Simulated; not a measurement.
An input and the part of its output that reports the observables at the nuclei.

The start is a measured structure from the Crystallography Open Database (COD).

```yaml
crystal:
  lattice:
    - [6.8904, 0.0, 0.0]
    - [-3.4452, 5.9672614422, 0.0]
    - [0.0, 0.0, 8.1649]
  atoms:
    - { symbol: K, position: [0.3333333333, 0.6666666667, 0.0] }
    - { symbol: Mn, position: [0.0, 0.0, 0.0], spin: 4.0 }
    - { symbol: Ag, position: [0.504715, 0.00943, 0.5] }
    - { symbol: Ag, position: [0.99057, 0.495285, 0.5] }
    - { symbol: Ag, position: [0.504715, 0.495285, 0.5] }
    - { symbol: C, position: [0.3466, 0.0044, 0.2847] }
    - { symbol: C, position: [0.9956, 0.3422, 0.2847] }
    - { symbol: C, position: [0.6578, 0.6534, 0.2847] }
    - { symbol: C, position: [0.9956, 0.6534, 0.7153] }
    - { symbol: C, position: [0.6578, 0.0044, 0.7153] }
    - { symbol: C, position: [0.3466, 0.3422, 0.7153] }
    - { symbol: "N", position: [0.2571, 0.998, 0.1658] }
    - { symbol: "N", position: [0.002, 0.2591, 0.1658] }
    - { symbol: "N", position: [0.7409, 0.7429, 0.1658] }
    - { symbol: "N", position: [0.002, 0.7429, 0.8342] }
    - { symbol: "N", position: [0.7409, 0.998, 0.8342] }
    - { symbol: "N", position: [0.2571, 0.2591, 0.8342] }
magnetization:
  spin_polarized: true
kpoints:
  mp_grid: { grid: [5, 5, 4] }
scf:
  occupations: { method: fermi_dirac, width: 0.05 }
hamiltonian:
  xc: pbe
  pseudopotentials: { kind: paw }
output:
  forces: true
  stress: true
  populations: true
  efg:
    quadrupole_moments_barn: { K: 0.0603, Mn: 0.33, "N": 0.02044 }
    contact_densities: true
relax:
  f_tol: 0.02
  max_steps: 60
```

```sh
dft run input.yaml --threads 2 --pin off --max-ram 5120MiB --backend cpu --events-out ev --progress --plain --runs-dir out
```

The run relaxes the ions first, and the block belongs to the relaxed positions.

Of the output, the block on the nuclei alone is shown; the set-up, the SCF iterations, energies, forces and stress are cut. One atom of each set with nearly equal values is shown.

```
--- PAW observables at the nuclei: V_zz in 10²¹ V/m², potentials from the cell's mean, atoms counted from 1 ---
  atom   1  K  V_zz =    +0.740009   η = 0.0000   by run symmetry: allowed   C_q = +1.0790 MHz
            electrostatic potential = -2062.661223 V   contact ρ = 34766.564599 e/Å³   contact ρ_s (e/Å³): all electrons -0.004261, valence -0.004263
  atom   2  Mn V_zz =    -0.254441   η = 0.0000   by run symmetry: allowed   C_q = -2.0303 MHz
            electrostatic potential = -3022.946411 V   contact ρ = 87777.889039 e/Å³   contact ρ_s (e/Å³): all electrons -4.745154, valence +4.724911
  atom   3  Ag V_zz =   -28.596955   η = 0.0342   by run symmetry: allowed
            electrostatic potential = -7468.590776 V   contact ρ = 948430.402354 e/Å³   contact ρ_s (e/Å³): all electrons +0.116225, valence +0.130420
  atom   6  C  V_zz =    -5.705914   η = 0.0517   by run symmetry: allowed
            electrostatic potential = -410.402047 V   contact ρ = 871.191495 e/Å³   contact ρ_s (e/Å³): all electrons +0.110971, valence +0.135317
  atom  12  N  V_zz =    -6.419609   η = 0.0489   by run symmetry: allowed   C_q = -3.1728 MHz
            electrostatic potential = -509.762468 V   contact ρ = 1417.229460 e/Å³   contact ρ_s (e/Å³): all electrons +0.495765, valence +0.496076
```

The relaxation (4 steps) took 4.3 min of wall time (8.1 min of CPU time) and 1.3 GiB at its peak, on 2 threads of Intel Xeon Processor @ 2.50GHz (Skylake/Cascade Lake) (x86_64; 62 cores open to the job, memory cap 5.0 GiB, no GPU), a shared host with a load of 0.7 a core.

Without spin–orbit coupling (the program notes it for Ag) the gradients can shift by some per cent, and by up to a factor of two, as the program warns. The database entry as given showed forces above 3 eV/Å or a pressure above 30 GPa, though relaxing it moves no atom far. All moments are parallel here, as the start or the cell imposes; many such compounds order antiparallel, where fields and spin densities carried over to other atoms largely cancel. The magnetic order is the one that the run reached from its start moments, not necessarily the measured one.
